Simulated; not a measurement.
ZnGeP$_{2}$:
```cif
data_Ge4P8Zn4
_chemical_formula_sum 'Ge4 Zn4 P8'
_space_group_name_H-M_alt 'I-42d'
_space_group_IT_number 122
_space_group_name_Hall 'I -4 2bw'
_cell_length_a 5.37389
_cell_length_b 5.37389
_cell_length_c 10.62596
_cell_angle_alpha 90.000
_cell_angle_beta 90.000
_cell_angle_gamma 90.000
loop_
_atom_site_label
_atom_site_type_symbol
_atom_site_symmetry_multiplicity
_atom_site_Wyckoff_symbol
_atom_site_fract_x
_atom_site_fract_y
_atom_site_fract_z
_atom_site_occupancy
Ge1 Ge 4 b 0.00000 0.00000 0.50000 1
Zn1 Zn 4 a 0.00000 0.00000 0.00000 1
P1 P 8 d 0.25037 0.25000 0.12500 1
```
(The calculation used a cell of 8 atoms; values per cell refer to that cell.)

Relaxed with LDA.

Q: Decompose the optical modes at the zone centre into irreducible representations, and say which are infrared and Raman allowed.

A: Point group -42m: Γ_opt = A1 + 2A2 + 3B1 + 3B2 + 6E. Infrared: B2, E. Raman: A1, B1, B2, E.

Q: Assign frequencies (DFPT, the unnamed program at the LDA level (PAW); without the LO–TO term).

A: E 96, B2 122, B1 124, E 140, E 207, B1 244, A2 325, A1 327, E 340, B2 349, A2 362, E 367, E 377, B1 386, B2 393 cm⁻¹.

Subscripts of B labels follow the axes of the standard setting.

The LDA relaxation kept the symmetry of its start.

Potentials: the later of the program's two PAW sets.
